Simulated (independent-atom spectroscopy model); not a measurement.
# TiBe₁₂: microprobe k-ratios

Material: TiBe₁₂, density 2.32 g/cm³ (from a DFT-relaxed cell). k-ratios are calculated against notional pure-element standards by Monte Carlo with 8000 tracks; absorption is included, secondary fluorescence is not, and H to Be give no line.

Beam 15 keV at normal incidence, take-off angle 40°.

```tsv
line	mass share (%)	k-ratio	k / mass fraction	escaping fraction	mean depth (nm)
Ti Kα	30.7	0.266	0.87	0.99	720
```

Run: 0.38 s of CPU time on 1 thread of Intel(R) Xeon(R) Processor @ 2.60GHz (shared host), peak memory 0.87 GiB. The time includes the standards where they had not yet been cached.
